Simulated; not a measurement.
**LaTl: stiffness from a series of strains**

```
CELL_PARAMETERS angstrom
3.93600 0.00000 0.00000
0.00000 3.93600 0.00000
0.00000 0.00000 3.93600
ATOMIC_POSITIONS crystal
La 0.00000 0.00000 0.00000
Tl 0.50000 0.50000 0.50000
```

Atom numbers follow the list: La1, Tl2.

The cell is COD entry 1523872, as deposited and not checked against the literature; nothing was relaxed.

No spin–orbit coupling, which matters for the heavy atoms here.

Theory: DFT, PBEsol, all-electron LAPW, scalar-relativistic.

Sampling and basis: a Γ-centred 10×10×10 k mesh, Fermi–Dirac smearing of 0.05 eV, basis error target 0.25 meV/atom, no spin polarisation.

The strain is applied along the Cartesian axes of the cell as listed (the other components stay zero). Fractional coordinates are held (clamped ions).

σ is the change of stress from the unstrained cell, whose pressure is -0.64 GPa (positive in compression); in σ tension is positive, so slopes are stress–strain coefficients at that pressure. In a metal the k mesh adds noise.

Only quantities that a quadratic follows smoothly over the whole series are listed; rougher ones are left out.

```
εxx = εyy  σzz (GPa)  σxx (GPa)
  -0.0200      -2.09      -2.36
  -0.0100      -0.98      -1.13
   0.0000       0.00       0.00
   0.0200       1.63       1.99
```

**Question.** Fit the series and read off the stiffness at zero strain.

**Answer.** Least-squares fits y = p0 + p1 x + p2 x² to the rows give σzz (GPa): p1 = 92.9, p2 = -580; σxx (GPa): p1 = 109, p2 = -470. So 2 C12 = 93 GPa and C11 + C12 = 109 GPa.

**Question.** One run, at εxx = εyy = 0.0100, is withheld. Predict its row.

**Answer.** The fits give 0.87, 1.04; the run gave 0.86, 1.04.

Timing: 5 timed runs behind this (inputs of 2 atoms) took 31 to 74 s of wall time each (median 67 s), on one thread of Arm Neoverse V1 or Intel Xeon 6975P-C (Granite Rapids). Launch command: `dft run input.yaml --threads 1 --pin off --max-ram 3072MiB --backend cpu --events-out ev --progress --plain --runs-dir out`. The hosts were shared with other jobs. The program was a development build.
